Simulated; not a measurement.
Input file for the program:

Input:
```yaml
crystal:
  lattice:
    - [0.0, 2.0152170086, 2.0152170086]
    - [2.0152170086, 0.0, 2.0152170086]
    - [2.0152170086, 2.0152170086, 0.0]
  atoms:
    - { symbol: Al, position: [0.5, 0.5, 0.5] }
    - { symbol: N, position: [0.0, 0.0, 0.0] }
kpoints:
  mp_grid: { grid: [9, 9, 9] }
  band_path:
    path:
      - [[0.0, 0.0, 0.0], [0.5, 0.0, 0.5], [0.625, 0.25, 0.625]]  # Γ-X-U
      - [[0.375, 0.375, 0.75], [0.0, 0.0, 0.0], [0.5, 0.5, 0.5], [0.5, 0.25, 0.75], [0.5, 0.0, 0.5]]  # K-Γ-L-W-X
      - [[0.0, 0.0, 0.0], [0.0, 0.5, 0.5]]
    npoints: 5
hamiltonian:
  xc: hse06
  pseudopotentials: { kind: paw }
scf:
  n_extra_bands: 8
  occupations: { method: fixed }
checkpoint: { write: static.run }
output:
  forces: true
  stress: true
  eigenvalues: true
  dos:
    e_range: [-15.0, 12.0]
    de: 0.05
    projected: { site_lists: { cell: [Al, N] } }
```

Output (shortened):

```
WARN output.stress: scf.convergence.dr2_threshold = 1e-7 eV (the SCF's general default) is looser than the 2e-10 eV advised for a printed stress (1e-10 eV for …
WARN output.stress: scf.exx.energy_threshold = 1e-6 eV is looser than the 2e-8 eV advised for a stress under a hybrid functional (1e-8 eV for each atom of the …
Pseudopotential: Al, paw, valence charge 3
Pseudopotential: N, paw, valence charge 5
Functional definition: HSE06
davidson cushion auto → on  (no smearing: the cushion is to keep the highest requested band from converging to the state above it …
Crystal: 2 atoms, lattice volume = 16.368 Å³
Basis set: ecut = 420 eV, 331 PW (Γ), exchange–correlation on 40×40×40 points (8 copies of the dense FFT grid, shifted against one another)
Bands: 12, of which v1, the nominal top of the filled ones, is band 4 counted from 1 (3 counted from 0)
Symmetry: 48 space group operations
Space group: Fm-3m (ITA 225), of the structure as read, at distance tolerance 2.5e-5 Å
k-points: 35 of 729
SCF iter   1: F=—  HF=-923.902981 eV  |F-HF|=—  |Δ(HF+E_count)|=         —  Δρ=1.24e-3  dr2=7.06e-5  ethr=1.77e-3  ⟨swp⟩=2.0  Hψ=3075  notcnv=0
preconditioner: auto → none
SCF iter   2: F=-923.903168 eV  HF=-923.903119 eV  |F-HF|=4.86e-5  |Δ(HF+E_count)|=   1.38e-4  Δρ=6.47e-4  dr2=1.86e-5  ethr=8.82e-7  ⟨swp⟩=4.1  Hψ=1278  notcnv=0  defer=1
SCF 1 stopped early in 2 iterations: F = -923.903168 eV  dr2 = 1.86e-5
Crystal: 2 atoms, lattice volume = 16.368 Å³
Exchange kernel: α = 0.2500, screened, ω = 0.2079 Å⁻¹, Wigner–Seitz truncation, v(0) = 1046.8260 eV·Å³, q-mesh 9×9×9, nearest image of the exchange supercell L …
Frozen-core exchange: fock
SCF iter   1: F=—  HF=-924.422762 eV  |F-HF|=—  |Δ(HF+E_count)|=         —  Δρ=6.71e-3  dr2=3.33e-3  ethr=2.32e-6  ⟨swp⟩=5.3  Hψ=1995  notcnv=0
preconditioner: auto → none
SCF iter   2: F=—  HF=-924.421221 eV  |F-HF|=—  |Δ(HF+E_count)|=   1.54e-3  Δρ=2.95e-3  dr2=9.18e-4  ethr=2.32e-6  ⟨swp⟩=3.0  Hψ=1399  notcnv=0
iter 3 solved again at ethr=8.59e-8 eV; its pass at ethr=2.32e-6 eV (dr2=6.87e-6 eV) is discarded
SCF iter   3: F=—  HF=-924.420845 eV  |F-HF|=—  |Δ(HF+E_count)|=   3.76e-4  Δρ=2.34e-4  dr2=1.91e-4  ethr=8.59e-8  ⟨swp⟩=2.0  Hψ=2368  notcnv=0
SCF iter   4: F=—  HF=-924.423122 eV  |F-HF|=—  |Δ(HF+E_count)|=   2.28e-3  Δρ=5.12e-4  dr2=2.79e-5  ethr=8.59e-8  ⟨swp⟩=4.0  Hψ=1759  notcnv=0
SCF iter   5: F=-924.423113 eV  HF=-924.423113 eV  |F-HF|=7.17e-7  |Δ(HF+E_count)|=   8.96e-6  Δρ=4.77e-5  dr2=2.34e-6  ethr=8.59e-8  ⟨swp⟩=3.0  Hψ=1245  notcnv=0
SCF 2 stopped early in 5 iterations: F = -924.423113 eV  dr2 = 2.34e-6
hybrid outer 1: dexx = +2.374e-3 eV, tail = 7.69e-6 eV
Crystal: 2 atoms, lattice volume = 16.368 Å³
Exchange kernel: α = 0.2500, screened, ω = 0.2079 Å⁻¹, Wigner–Seitz truncation, v(0) = 1046.8260 eV·Å³, q-mesh 9×9×9, nearest image of the exchange supercell L …
Frozen-core exchange: fock
SCF iter   1: F=—  HF=-924.423145 eV  |F-HF|=—  |Δ(HF+E_count)|=         —  Δρ=6.05e-5  dr2=5.75e-7  ethr=4.81e-7  ⟨swp⟩=2.1  Hψ=985  notcnv=0
preconditioner: auto → none
SCF iter   2: F=—  HF=-924.423145 eV  |F-HF|=—  |Δ(HF+E_count)|=   1.28e-7  Δρ=1.02e-5  dr2=2.06e-8  ethr=6.26e-9  ⟨swp⟩=3.0  Hψ=1112  notcnv=0
SCF iter   3: F=-924.423145 eV  HF=-924.423145 eV  |F-HF|=6.14e-9  |Δ(HF+E_count)|=   1.31e-7  Δρ=7.29e-6  dr2=8.74e-9  ethr=5.94e-11  ⟨swp⟩=3.6  Hψ=1415  notcnv=0  defer=3
SCF 3 converged in 3 iterations: F = -924.423145 eV  dr2 = 8.74e-9
  Residual-converged pass: ⟨swp⟩=2.0  Hψ=700  notcnv=0  max |occ|·‖R‖ = 2.3e-6 eV (tolerance 2.4e-6 eV)  dr2=8.74e-9  dr2_onsite=3.34e-10  max |Δocc| = 0.0e0
hybrid outer 2: dexx = +1.573e-7 eV, tail = 1.91e-8 eV, Δε = 9.19e-4 eV (about 5.78e-5 eV left of the loop's levels)
the search or the solves at the SCF's close seem to have found levels that the self-consistency loop had missed (the run counts 1) …
NSCF: frozen V_eff on 38 k-points
hybrid SCF converged: 2 outer / 8 inner (+2 warm-up), last move |dexx| = 1.57e-7 eV, tail = 1.91e-8 eV
Stability not checked (fock_operator)
Free energy (F): -924.423145 eV
Frozen-core exchange: fock
Harris-Foulkes:  -924.423145 eV  (|F-HF|=6.14e-9)
Internal energy: -924.423145 eV  (E = F + TS)
E sigma→0 (E₀):  -924.423145 eV
Fermi energy:    10.507830 eV
--- Per-component energies (eV) ---
  E_band       = 28.089109
  E_kinetic    = 163.968300
  E_local      = -167.710808  (includes V_loc(G=0)·N_el)
  E_nonlocal   = 53.061442
  E_hartree    = 61.829137
  E_xc         = -83.833432
  E_vxc        = -88.642468  (∫ρ·V_xc dr)
  E_exx        = -18.238072  (= α·E_x^exact, valence–valence)
  E_paw        = -596.565094  (= ΣΔE_a)
  E_vpaw       = -19.768262  (= ΣTr[D̂ρ^β])
  E_aug_tail   = 0.000096  (compensation charges beyond the density's cutoff)
  E_ewald      = -336.867718
  E_core_change = -0.066995  (= ΣΔE_core)
  E_smearing   =  0.000000  (= −TS)
  E_closure    = 0.000000  (closes the sum)
  Σ components = -924.423145   (vs F -924.423145, Δ=0.00e0)
  [band-id]    e_kinetic+e_local+e_nonlocal+2·e_hartree+e_vxc+2·e_exx+e_vpaw+e_augmentation_tail = 28.090428   (vs E_band 28.089109, Δ=1.32e-3)
--- Forces (eV/Å), atoms counted from 1 ---
  atom   1  Al     0.00000000     0.00000000     0.00000000
  atom   2  N      0.00000000     0.00000000     0.00000000
  max |Σ_I F_I| component: 0.0 eV/Å
--- Stress (GPa, compression-positive) ---
       -0.027798       0.000000       0.000000
        0.000000      -0.027798       0.000000
        0.000000       0.000000      -0.027798
  P = ⅓ Tr σ = -0.0278 GPa (-0.278 kbar)
--- Band table (eV; the first three rows and the last of 35) ---
  k-point 0: bands = ["-8.7666", "10.5078", "10.5078", "10.5078", "17.8597", "24.1908", "24.1908", "24.1908", "29.5583", "30.0003", "30.0003", "31.7292"]
  k-point 1: bands = ["-8.4942", "9.2028", "10.3420", "10.3420", "18.6136", "23.1994", "24.5870", "24.5870", "28.4211", "28.4211", "30.8575", "32.4161"]
  k-point 2: bands = ["-7.7098", "6.5141", "9.9564", "9.9564", "19.0717", "23.1925", "24.7288", "24.7288", "28.1298", "28.1298", "30.0259", "36.8936"]
  k-point 34: bands = ["-4.1849", "3.7925", "4.7799", "6.6979", "20.2535", "22.1303", "23.2259", "25.4999", "31.3905", "32.2810", "38.0639", "39.7102"]
```

Cost: very roughly 6 core-minutes on shared cores.

This is a known high-pressure phase of the composition, computed here at zero pressure and temperature. The cell was relaxed with HSE06 under the symmetry of its start; its stability against distortions is not shown here.

Potentials: the later of the program's two PAW sets.

The program is a plane-wave DFT code.
